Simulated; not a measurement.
**CsAu (Cmcm) at 3 levels of theory**

One geometry, relaxed with PBE; plane waves with PAW potentials, scalar-relativistic unless the row names spin-orbit coupling. No spin polarisation but for the spin–orbit row. Gaps are the least over mesh and band path; pressure is positive in compression.

Space group Cmcm (No. 63). a = 5.109 Å, b = 12.908 Å, c = 5.107 Å, α = 90.00°, β = 90.00°, γ = 90.00°
```
atom  site  symmetry       x       y       z
  Cs    4c       m2m  0.0000  0.3602  0.2500
  Au    4c       m2m  0.0000  0.0616  0.2500
```

| level | cutoff (eV) | k mesh | gap (eV) | pressure (GPa) |
| --- | --- | --- | --- | --- |
| PBE | 420 | 8×8×8 | 0.34 | 0.0 |
| PBEsol | 420 | 8×8×8 | 0.29 | -1.6 |
| PBE with spin-orbit coupling | 420 | 8×8×8 | 0.37 | -0.2 |

Spin-orbit coupling matters for the bands of heavy elements and enters only rows that name it.

It was reached by relaxing an invented guess, and it needn't be the stable form of this composition.

Time and hardware: 5 of the runs behind this (inputs of 4 atoms) took 14 s to 3.5 min of wall time each (median 77 s), on one thread of AMD EPYC 9R45 (Zen 5). The hosts were shared, so the times are rough. The program was a development build.
